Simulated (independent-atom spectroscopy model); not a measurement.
**Dy₅S₇: ion backscattering**

Material: Dy₅S₇, density 6.32 g/cm³ (from a DFT-relaxed cell). Calculated for a thin film: kinematic factor at the mean atomic weight, Rutherford cross section in the laboratory frame with L'Ecuyer screening, area = atoms × cross section. Energy loss, isotope splitting and nuclear resonances are left out, resolution is ideal, and atoms about as light as the ion give no peak.

Conditions: 2 MeV ⁴He ions, scattering angle 170°.

| energy (keV) | assignment | relative intensity | kinematic factor | cross section (b/sr) |
| --- | --- | --- | --- | --- |
| 1215 | S | 8.1 | 0.6076 | 0.326 |
| 1814 | Dy | 100.0 | 0.9068 | 5.65 |
